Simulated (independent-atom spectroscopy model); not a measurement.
**X-ray reflectivity of Sn / Bi₂Se₃ / Al₂O₃**

Simulated: specular X-ray reflectivity by Parratt recursion with Névot-Croce roughness and Henke factors; no beam divergence or background; θ is the grazing angle of incidence, not 2θ. Photon energy 6930.3 eV; layers from the top.

```
 layer  density (g/cm³)  thickness (nm)  roughness of its top (nm)
    Sn             7.06            5.36                        0.7
Bi₂Se₃             6.68            29.3                       0.78
 Al₂O₃             3.95       substrate                       0.88
```

(θ (°), log₁₀ R): (0.080, -0.03), (0.110, -0.04), (0.140, -0.05), (0.170, -0.06), (0.200, -0.07), (0.230, -0.09), (0.260, -0.10), (0.290, -0.13), (0.320, -0.16), (0.350, -0.21), (0.380, -0.34), (0.410, -0.64), (0.440, -0.79), (0.470, -1.03), (0.500, -1.23), (0.530, -1.24), (0.560, -1.41), (0.590, -1.66), (0.620, -1.69), (0.650, -1.71), (0.680, -1.89), (0.710, -2.14), (0.740, -2.16), (0.770, -2.15), (0.800, -2.30), (0.830, -2.57), (0.860, -2.66), (0.890, -2.60), (0.920, -2.68), (0.950, -2.92), (0.980, -3.12), (1.010, -3.06), (1.040, -3.03), (1.070, -3.18), (1.100, -3.43), (1.130, -3.45), (1.160, -3.34), (1.190, -3.37), (1.220, -3.56), (1.250, -3.72), (1.280, -3.65), (1.310, -3.58), (1.340, -3.66), (1.370, -3.85), (1.400, -3.94), (1.430, -3.87), (1.460, -3.85), (1.490, -3.97), (1.520, -4.15), (1.550, -4.22)

The reflectivity stays below one half from 0.38° on. Away from its ends the grid shows 5 minima deeper than 0.02 in log₁₀ R, and log₁₀ R is -4.2 at 1.55°.
